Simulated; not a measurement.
PaH₂ (fluorite structure)

Method: PBEsol, scalar-relativistic; collinear spin; PAW, 420 eV, Γ-centred 10×10×10 mesh, 0.05 eV Gaussian smearing; PAW files: the program's generated set soft_2.

```cif
data_structure
_symmetry_space_group_name_H-M 'Fm-3m'
_symmetry_Int_Tables_number 225
_cell_length_a 5.2248
_cell_length_b 5.2248
_cell_length_c 5.2248
_cell_angle_alpha 90.000
_cell_angle_beta 90.000
_cell_angle_gamma 90.000
_cell_volume 142.63
loop_
_atom_site_label
_atom_site_type_symbol
_atom_site_symmetry_multiplicity
_atom_site_Wyckoff_symbol
_atom_site_fract_x
_atom_site_fract_y
_atom_site_fract_z
_atom_site_occupancy
Pa1 Pa 4 a 0.00000 0.00000 0.00000 1
H1 H 8 c 0.25000 0.75000 0.75000 1
```

This is a trial structure made by placing the elements on a prototype's sites, so it needn't be the stable form.

Magnetic state: ferromagnetic, site spin moments Pa 0.54 μB.

Question: Which orbitals carry the states at the Fermi level, and how many states are there?

Answer: Within 0.1 eV of it: Pa 5f 79 %, Pa 6d 20 % (shares among the projected shells). The Fermi level sits on a steep edge: the density of states is 4.7, 6.4 and 11.3 states/eV per cell at −0.1, 0 and +0.1 eV.

Density of states (tetrahedra, averaged over 0.4 eV; states/eV per cell of 3 atoms; energy in eV from the Fermi level; projections on Löwdin-orthogonalised atomic orbitals, summed over sites):

```
    E  total  Pa 5f up  Pa 5f down  Pa 6d up  Pa 6d down  H 1s
-7.65    0.1       0.0         0.0       0.0         0.0   0.0
-7.25    0.3       0.0         0.0       0.1         0.0   0.1
-6.85    0.7       0.0         0.0       0.1         0.1   0.2
-6.45    1.0       0.0         0.0       0.3         0.2   0.4
-6.05    1.6       0.0         0.0       0.4         0.4   0.6
-5.65    1.1       0.0         0.0       0.2         0.3   0.4
-5.25    1.0       0.1         0.1       0.2         0.2   0.4
-4.85    1.1       0.1         0.1       0.1         0.1   0.5
-4.45    1.4       0.1         0.1       0.2         0.2   0.6
-4.05    1.1       0.1         0.1       0.1         0.1   0.5
-3.65    0.5       0.0         0.0       0.0         0.1   0.3
-3.25    0.1       0.0         0.0       0.0         0.0   0.1
-2.85    0.2       0.0         0.0       0.1         0.0   0.0
-2.45    0.4       0.0         0.0       0.2         0.1   0.0
-2.05    0.6       0.0         0.0       0.3         0.2   0.0
-1.65    0.8       0.1         0.1       0.3         0.3   0.0
-1.25    1.0       0.1         0.1       0.3         0.3   0.0
-0.85    1.0       0.2         0.2       0.2         0.3   0.0
-0.45    1.2       0.6         0.2       0.1         0.2   0.0
-0.05    6.1       4.3         0.4       1.1         0.1   0.0
 0.35    6.4       2.2         2.8       0.3         1.0   0.0
 0.75    8.4       3.7         3.9       0.3         0.4   0.0
 1.15    9.5       3.8         4.9       0.3         0.3   0.1
 1.55    4.0       0.9         2.4       0.3         0.3   0.1
 1.95    1.7       0.2         0.8       0.2         0.3   0.0
 2.35    0.9       0.1         0.3       0.3         0.2   0.0
 2.75    1.0       0.1         0.2       0.4         0.3   0.0
 3.15    1.2       0.1         0.2       0.5         0.4   0.0
 3.55    1.1       0.1         0.1       0.4         0.5   0.0
```

Spin–orbit coupling, which matters for such heavy elements, is left out. The run wasn't fully tested for a lower electronic state. Site moments are of spin, integrated over atomic spheres. Only parallel moments were tried, so the real magnetic order may be another.

Time and hardware: a run of the calculation behind this (3 atoms in its input, 2 SCF iterations) needed 4.1 s of wall time on 4 threads of Arm Neoverse V1, with a peak memory of 0.38 GiB. The command was `dft run input.yaml --threads 4 --pin off --max-ram 4096MiB --backend cpu --events-out ev --progress --plain --runs-dir out`. The host was shared with other jobs. The program was a development build.
